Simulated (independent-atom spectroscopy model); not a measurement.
Calculated for a thin film: kinematic factor at the mean atomic weight, Rutherford cross section in the laboratory frame with L'Ecuyer screening, area = atoms × cross section. Energy loss, isotope splitting and nuclear resonances are left out, resolution is ideal, and atoms about as light as the ion give no peak. Conditions: 1 MeV ⁴He ions, scattering angle 165°.

Q: Which composition gives this spectrum?

| energy (keV) | relative intensity |
| --- | --- |
| 821 | 100.0 |
| 844 | 45.7 |
| 884 | 73.2 |

In this model the signal per atom, relative to the largest, is 0.455 for the peak at 821, 0.624 for the peak at 844, 1.00 for the peak at 884.

A. Nb₂Te₃Br₃
B. NbTeBr₃
C. Nb₂Te₃Br₅
D. Nb₂Te₃Br₂

A: B. Assignments: 821 Br, 844 Nb, 884 Te. Intensity over signal per atom gives Br 100.0/0.455 ≈ 220, Nb 45.7/0.624 ≈ 73, Te 73.2/1.00 ≈ 73, in the ratio 3 : 1 : 1.
